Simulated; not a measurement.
**KPd2Se2I: a first pass over candidate cells**

Level of theory: DFT PBE, scalar-relativistic, plane waves, PAW. The screen uses 420 eV, coarse Γ-centred meshes (up to 0.6 Å⁻¹ on the start cell), Gaussian smearing of 0.15 eV, tolerances of 0.08 eV/Å and 0.8 GPa and 16 steps at most, with the symmetry of each start kept. No spin polarisation. Energies are free energies per atom, good to about 0.1 eV/atom between metallic cells, end volumes are rough, and groups of ends are read at 0.1 Å.

The candidates are structure types from databases with the species swapped and random cells on Wyckoff sites, with guessed sizes.

```csv
#,made from,sites,V start (Å³/atom)
1,random sites (P4/mmm),K 1d; Pd 2h; Se 2g; I 1b,34.0
2,GeTePb2Se2 cell (P3m1),"K 1a; Pd 1b, 1a; Se 1c, 1b; I 1c",28.4
3,random sites (P-3m1),K 1b; Pd 2d; Se 2c; I 1a,26.9
4,CeAlCu2Ni2 cell (Cmmm),K 2a; Pd 4i; Se 4f; I 2c,27.0
5,SrEuP2Pt2 cell (P-3m1),K 1b; Pd 2d; Se 2d; I 1a,27.9
6,random sites (P-6m2),"K 1f; Pd 1b, 1d; Se 2h; I 1c",32.8
7,random sites (P4mm),K 1b; Pd 2c; Se 2c; I 1a,29.4
8,KNa2BN2 cell (I4/mmm),K 2b; Pd 4d; Se 4e; I 2a,25.0
9,Ba2IBrF2 cell (P4mm),"K 1b; Pd 1b, 1a; Se 2c; I 1a",27.0
10,random sites (R-3m),K 3b; Pd 6c; Se 6c; I 3a,28.3
11,random sites (P-6m2),"K 1f; Pd 2i; Se 1c, 1d; I 1b",29.7
12,CeB2Rh2C cell (I4/mmm),K 2a; Pd 4e; Se 4d; I 2b,24.8
13,random sites (Cm),K 2a; Pd 4b; Se 4b; I 2a,33.6
14,Nd2Co2SiC cell (Immm),K 2a; Pd 4h; Se 4j; I 2c,28.0
15,random sites (R-3m),K 3a; Pd 6c; Se 6c; I 3b,31.9
16,LiYbCu2P2 cell (P-3m1),K 1a; Pd 2d; Se 2d; I 1b,25.3
17,random sites (P4/mmm),"K 1d; Pd 1b, 1c; Se 2h; I 1a",31.7
18,CeB2Ir2Rh cell (Cmmm),K 2b; Pd 4f; Se 4i; I 2d,26.3
19,random sites (I-4m2),"K 2d; Pd 2c, 2b; Se 4e; I 2a",34.5
20,random sites (Pmmm),K 1e; Pd 2l; Se 2q; I 1c,31.4
21,Nd2Co2SiC cell (Immm),K 2c; Pd 4h; Se 4j; I 2a,28.0
22,random sites (P4/mmm),"K 1a; Pd 1b, 1c; Se 2h; I 1d",28.9
23,random sites (Amm2),K 2b; Pd 4c; Se 4d; I 2a,27.6
24,random sites (P4mm),K 1b; Pd 2c; Se 2c; I 1b,32.8
```

Problem. What does the screen give?

Solution. The lowest end has space group I4/mmm (No. 139) and 28.5 Å³/atom; only candidate 12 reaches it. The lowest start before relaxing, candidate 9, ends close behind. 4 other ends lie within 0.1 eV/atom of it, so the top isn't resolved yet.

```tsv
#	E start (eV/atom)	E end (eV/atom)	end group	V end (Å³/atom)	finished	same end as
12	2.19	0.00	I4/mmm	28.5	yes	-
18	0.53	0.03	Cmmm	30.3	yes	-
9	0.28	0.03	P4mm	28.2	yes	-
8	8.65	0.08	I4/mmm	32.5	stopped early	-
2	0.89	0.08	P3m1	26.5	yes	-
5	0.38	0.10	P-3m1	24.3	yes	-
16	0.41	0.10	P-3m1	24.1	yes	5
4	0.45	0.19	Cmmm	25.2	yes	-
13	1.58	0.25	Cm	27.6	yes	-
10	0.88	0.26	R-3m	27.9	yes	-
14	1.76	0.33	Immm	36.4	stopped early	-
3	6.41	0.36	P-3m1	30.7	yes	-
7	0.59	0.39	P4mm	28.6	yes	-
15	0.78	0.41	R-3m	25.0	stopped early	-
1	1.68	0.52	P4/mmm	27.4	yes	-
21	1.66	0.59	Immm	28.8	stopped early	-
19	0.92	0.61	I-4m2	28.7	yes	-
24	1.51	0.67	P4mm	36.7	yes	-
23	3.05	0.76	Amm2	27.5	stopped early	-
22	3.84	0.76	P4/mmm	30.1	yes	-
6	1.55	0.82	P-6m2	40.6	yes	-
20	1.86	0.93	Pmmm	37.1	yes	-
17	6.64	0.99	P4/mmm	29.9	yes	-
11	1.37	1.35	P-6m2	32.8	yes	-
```

Energies count from the lowest end; groups are read at 0.1 Å. Cells stopped early, at the step cap or the time limit, are upper bounds. Ends are matched loosely, so a merged end can be a slightly distorted copy, and ends listed apart can be strained forms of one structure.

Weakly bound directions are ill-defined at this level, which has no dispersion term (Cmmm, P3m1), and this can change margins and order among such cells. These runs have no spin–orbit coupling, which can matter for I. The runs shown took about 18 CPU minutes on Intel(R) Xeon(R) 6975P-C (Granite Rapids), a shared host. Some structure types and database cells were kept out of the candidates from the start, so a known form may be missing.
